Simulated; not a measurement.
HfSi₂:
```cif
data_Hf4Si8
_chemical_formula_sum 'Si8 Hf4'
_space_group_name_H-M_alt 'Cmcm'
_space_group_IT_number 63
_space_group_name_Hall '-C 2c 2'
_cell_length_a 3.65801
_cell_length_b 14.57694
_cell_length_c 3.64219
_cell_angle_alpha 90.000
_cell_angle_beta 90.000
_cell_angle_gamma 90.000
loop_
_atom_site_label
_atom_site_type_symbol
_atom_site_symmetry_multiplicity
_atom_site_Wyckoff_symbol
_atom_site_fract_x
_atom_site_fract_y
_atom_site_fract_z
_atom_site_occupancy
Si1 Si 4 c 0.00000 0.05325 0.25000 1
Si2 Si 4 c 0.00000 0.24981 0.75000 1
Hf1 Hf 4 c 0.00000 0.39433 0.25000 1
```
(The calculation used a cell of 6 atoms; values per cell refer to that cell.)

Relaxed at zero pressure with r²SCAN (plane waves, PAW).

Problem. The volume is lowered by 9 % and shape and atoms relax at that volume. What pressure results, and how do the axes share the change?

Solution. 15.0 GPa; a -2.5 %, b -4.6 %, c -2.2 %; the energy rises by 64 meV/atom.

Problem. Give the new structure.

Solution. 
Space group Cmcm (No. 63); a = 3.5662 Å, b = 13.9085 Å, c = 3.5631 Å, α = β = γ = 90.00°

| atom | site | symmetry | x | y | z |
|---|---|---|---|---|---|
| Si | 4c | m2m | 0.0000 | 0.0556 | 0.2500 |
| Si | 4c | m2m | 0.5000 | 0.2500 | 0.2500 |
| Hf | 4c | m2m | 0.0000 | 0.3962 | 0.2500 |

The phase is kept; no other phase was compared at this pressure.

The cell was relaxed with r²SCAN under the symmetry of its start. The run is not spin-polarised. Spin–orbit coupling is left out wherever it is not named.

Potentials: the later of the program's two PAW sets.
